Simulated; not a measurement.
# A decomposition energy, worked out: Ga4O

Theory: DFT PBE, scalar-relativistic, plane waves, PAW. Settings: cutoff 420 eV, Γ-centred meshes spaced at most about 0.3 Å⁻¹, and about 0.25 Å⁻¹ or finer for metals (2π included), Gaussian smearing. No spin polarisation.

Energies over the elements count from the elements' standard structures at the same level (O₂ as a molecule), with no fitted energy shifts.

All energies are static (0 K, no zero-point motion).

A trial structure of Ga4O (reached from: random cell; relaxed: space group Fd-3m (No. 227), a = 9.004 Å) has a formation energy of -0.082 eV/atom. At its composition the lowest mixture among the elements and 3 reference phases computed alike (others may be missing) consists of these:

```json
{"phase": "Ga (solid)", "source": "element", "ΔE_f (eV/atom)": "-0.001"}
{"phase": "Ga2O3 (C2/m)", "source": "Materials Project", "ΔE_f (eV/atom)": "-1.823"}
```

The lowest database cell of Ga (-0.001) lies slightly below the reference, hence the non-zero entry.

Question: Write the balanced decomposition and find its energy per atom, per formula unit and per mole of formula units.

Answer: Balancing Ga and O gives 3 Ga4O → 10 Ga + Ga2O3. The left side holds 15 atoms, and the products take 10/15 (Ga) and 5/15 (Ga2O3) of them. The mixture therefore lies at 10/15 × (-0.001) + 5/15 × (-1.823) = -0.608 eV/atom. The reaction energy is -0.608 − (-0.082) = -0.526 eV/atom. Times 5 atoms that is -2.630 eV per Ga4O, and times 96.485 it is -254 kJ per mole of Ga4O. Decomposition is downhill, so the trial structure is unstable against this mixture.
